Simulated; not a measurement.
AlPt$_{3}$C:
```
AlPt3C
1.0
    4.13254     0.00000     0.00000
    0.00000     4.13254     0.00000
    0.00000     0.00000     4.13254
Al Pt C
1 3 1
Direct
  0.00000   0.00000   0.00000
  0.00000   0.50000   0.50000
  0.50000   0.00000   0.50000
  0.50000   0.50000   0.00000
  0.50000   0.50000   0.50000
```

Relaxed with PBEsol. Special points in fractions of this cell's reciprocal vectors: Γ (0.000, 0.000, 0.000); X (0.000, 0.500, 0.000); M (0.500, 0.500, 0.000); R (0.500, 0.500, 0.500).

List the band energies nearest the Fermi level at these points for plane-wave PAW PBEsol.

In eV from the Fermi level; about four levels below and three above (degenerate sets whole), none deeper than 8.9 eV; points with the same levels are listed once.

```
k                          below                above
-  -----------------------------  -------------------
Γ        -1.04 -1.00 -1.00 -1.00       1.04 1.04 1.04
X        -2.42 -1.00 -0.34 -0.34  1.07 3.15 3.67 3.67
M        -2.37 -1.81 -0.50 -0.50       0.96 2.07 4.47
R  -2.53 -2.53 -1.22 -1.22 -1.22       0.96 0.96 0.96
```

Space group Pm-3m (anti-perovskite). The start of the workflow was typed in or built on a structure type; neither database checked (COD, Materials Project) lists it. Its standing as an ambient phase is unchecked. The cell was relaxed with PBEsol under the symmetry of its start. At this level the phase is dynamically unstable (imaginary phonons). The run is not spin-polarised. Its formation energy is positive at this level. The cubic cell is hypothetical and is a saddle point held by symmetry. Spin–orbit coupling is left out wherever it is not named.

Potentials: the earlier of the program's two PAW sets. The files were generated under PBE; for other functionals the program regenerates the frozen cores, and for LDA and PBEsol the local potential too.
